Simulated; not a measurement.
# Property card for two-dimensional Au2Rh

Au$_{2}$Rh:
```
Au2Rh
1.0
    4.67601     0.00000     0.00000
   -2.33800     4.04954     0.00000
    0.00000     0.00000    26.00000
Au Rh
2 1
Cartesian
  0.00000   2.69970  13.00000
  2.33800   1.34985  13.00000
  0.00000   0.00000  13.00000
```
The run is spin-polarised; directions of the spins, atom by atom: 0 0 ↑.
Free-standing layer in the xy plane with vacuum along z and no interaction between images.

Method: the unnamed program at the PBE level (PAW). Lattice and atoms are relaxed at this level; other levels are named.

### Structure

```json
{
  "In-plane lattice": "a = 4.676 Å",
  "distance_between_the_outermost_nuclei": "0.00 Å"
}
```

### Electronic structure

```json
{
 "electronic_character": "metallic",
 "work_function": "5.27 eV"
}
```

### Magnetism

```json
{
 "magnetic_order": "ferromagnetic",
 "net_moment": "0.43 μB per atom"
}
```

Space group P6/mmm. The layer was typed in or built on a layer type; whether it exists free-standing was not checked. It is flat by the symmetry kept. Symmetry was held in the PBE relaxation; whether a distortion lowers the energy is not shown. Spin order of the final state: ferromagnetic, chosen from 2 collinear starts compared on coarse meshes (ties went to the first, and starts can fall back to one state), not a proven ground state. Other orbital occupations within this spin state were not tried. Scalar-relativistic: spin–orbit coupling is off unless named, which matters more the heavier the elements.

Potentials: the later of the program's two PAW sets.
